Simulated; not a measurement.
LiV$_{2}$O$_{5}$ in space group Pmmn (No. 59; Pearson symbol oP16) at seven volumes, DFT-r²SCAN+D4 with PAW potentials, shape and atoms relaxed at each. One row is withheld.

```json
[
 {"V (Å³/atom)": "10.340", "P (GPa)": "7.86", "gap on the k-mesh (eV)": "0.43"},
 {"V (Å³/atom)": "10.681", "P (GPa)": "?", "gap on the k-mesh (eV)": "?"},
 {"V (Å³/atom)": "11.022", "P (GPa)": "1.98", "gap on the k-mesh (eV)": "0.42"},
 {"V (Å³/atom)": "11.362", "P (GPa)": "0.01", "gap on the k-mesh (eV)": "0.41"},
 {"V (Å³/atom)": "11.703", "P (GPa)": "-1.52", "gap on the k-mesh (eV)": "0.40"},
 {"V (Å³/atom)": "12.044", "P (GPa)": "-2.67", "gap on the k-mesh (eV)": "0.39"},
 {"V (Å³/atom)": "12.385", "P (GPa)": "-3.50", "gap on the k-mesh (eV)": "0.37"}
]
```

**Question.** Fit the shown pressures and predict the withheld one.

**Answer.** P = (3/2)B₀(x^(7/2) − x^(5/2))[1 + (3/4)(B′ − 4)(x − 1)] with x = (V₀/V)^(2/3). Least squares on the six rows gives V₀ = 11.362 Å³/atom, B₀ = 57.9 GPa, B′ = 7.96. At V = 10.681, x = 1.0421 and P = 4.56 GPa. The run itself gave 4.53 GPa.

**Question.** Do the same for the gap.

**Answer.** A parabola in y = ln(V/V₀) gives E_g = 0.41 + (-0.3)y + (-1)y² eV; at y = -0.0618 that is 0.42 eV. The run gave 0.43 eV.

The workflow started from a Materials Project entry (that database holds measured and hypothetical structures alike); the Crystallography Open Database copy checked does not list it. COD files the formula under space group No. 62, 63, so this cell is another polymorph or a model. Its standing as an ambient phase is unchecked. The cell was relaxed with r²SCAN+D4 under the symmetry of its start; its stability against distortions is not shown here. Spin order of the final state: ferromagnetic, chosen from 3 collinear starts compared on coarse meshes (ties went to the first, and starts can fall back to one state), not a proven ground state. Other orbital occupations within this spin state were not tried. No Hubbard U is applied.

Potentials: the later of the program's two PAW sets.
